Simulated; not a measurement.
The Cd–Br system

Computed with DFT PBE, scalar-relativistic, plane waves, PAW. Settings: cutoff 420 eV, Γ-centred meshes spaced at most about 0.3 Å⁻¹, and about 0.25 Å⁻¹ or finer for metals (2π included), Gaussian smearing. No spin polarisation.

The zero of energy is the elements' standard structures at the same level; no fitted shifts are applied. The references include crystalline Br.

All energies are static (0 K, no zero-point motion). No dispersion correction is applied, so the spacing and binding between layers, chains or molecules are poorly described (Cd2Br3 R-3m, CdBr2 R-3m). Kohn–Sham gaps at this level usually fall short of measured ones. In Cd2Br R3m, CdBr Fm-3m, Cd2Br3 R-3m an odd number of electrons in the primitive cell allows no gap without spin; a larger cell or a magnetic state could open one. The reference form of Br is held partly by dispersion forces, which this level lacks.

Database cells and invented structures were relaxed alike (other known phases may be missing); the table has the lowest at each composition. The lowest database cell of Cd (-0.006) lies slightly below the reference, and the hull starts from that value.

| phase | lowest structure | reached from | V (Å³/atom) | ΔE_f (eV/atom) | above hull (eV/atom) | gap on mesh (eV) |
| --- | --- | --- | --- | --- | --- | --- |
| Cd3Br | R-3c (No. 167) | anti-AlF3 type (R-3c) | 27.9 | -0.100 | 0.236 | 0.00 |
| Cd2Br | R3m (No. 160) | 3R molybdenite type (R3m) | 28.3 | -0.274 | 0.173 | 0.00 |
| CdBr | Fm-3m (No. 225) | HoP type (Fm-3m) | 30.3 | -0.328 | 0.339 | 0.00 |
| Cd2Br3 | R-3m (No. 166) | tetradymite type (R-3m) | 33.1 | -0.610 | 0.188 | 0.00 |
| CdBr2 | R-3m (No. 166) | a cell as deposited in COD | 34.1 | -0.887 | 0.000 | 2.94 |

On the hull of the phases computed: CdBr2.

Cd2Br in this cell would release 173 meV/atom by parting into 50.0 % Cd + 50.0 % CdBr2 (shares of atoms). Cd2Br3 in this cell would release 188 meV/atom by parting into 10.0 % Cd + 90.0 % CdBr2 (shares of atoms). Cd3Br in this cell would release 236 meV/atom by parting into 62.5 % Cd + 37.5 % CdBr2 (shares of atoms). Some candidate types were left out of the draw beforehand, so a known form may be missing.
